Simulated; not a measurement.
CuI (CsCl type, Pm-3m) at seven volumes, HSE06 (plane waves, PAW), scaled uniformly. One row is withheld.

```json
[
 {"V (Å³/atom)": "23.065", "P (GPa)": "4.24", "gap on the k-mesh (eV)": "0.29"},
 {"V (Å³/atom)": "23.825", "P (GPa)": "2.56", "gap on the k-mesh (eV)": "0.43"},
 {"V (Å³/atom)": "24.586", "P (GPa)": "1.17", "gap on the k-mesh (eV)": "0.55"},
 {"V (Å³/atom)": "25.346", "P (GPa)": "0.01", "gap on the k-mesh (eV)": "0.66"},
 {"V (Å³/atom)": "26.106", "P (GPa)": "-0.95", "gap on the k-mesh (eV)": "0.77"},
 {"V (Å³/atom)": "26.867", "P (GPa)": "?", "gap on the k-mesh (eV)": "?"},
 {"V (Å³/atom)": "27.627", "P (GPa)": "-2.42", "gap on the k-mesh (eV)": "0.79"}
]
```

**Question.** Fit the shown pressures and predict the withheld one.

**Answer.** P = (3/2)B₀(x^(7/2) − x^(5/2))[1 + (3/4)(B′ − 4)(x − 1)] with x = (V₀/V)^(2/3). Least squares on the six rows gives V₀ = 25.354 Å³/atom, B₀ = 35.1 GPa, B′ = 5.14. At V = 26.867, x = 0.9621 and P = -1.75 GPa. The run itself gave -1.75 GPa.

**Question.** Do the same for the gap.

**Answer.** A parabola in y = ln(V/V₀) gives E_g = 0.67 + (2.8)y + (-14)y² eV; at y = 0.0580 that is 0.78 eV. The run gave 0.80 eV. The parabola is only a rough guide here: the gap rises steadily up to 26.106 Å³/atom and then abruptly flattens, the mark of a change in which states form the band edges, and no single smooth curve follows such a kink.

A made-up cell: these elements were put on the sites of a structure type; neither database checked (COD, Materials Project) lists it. It is not the phase usual at ambient conditions (space group No. 216). The HSE06 relaxation kept the symmetry of its start; whether a distortion lowers the energy is not shown. The run is not spin-polarised. Scalar-relativistic: spin–orbit coupling is off unless named, which matters more the heavier the elements.

Potentials: the later of the program's two PAW sets.
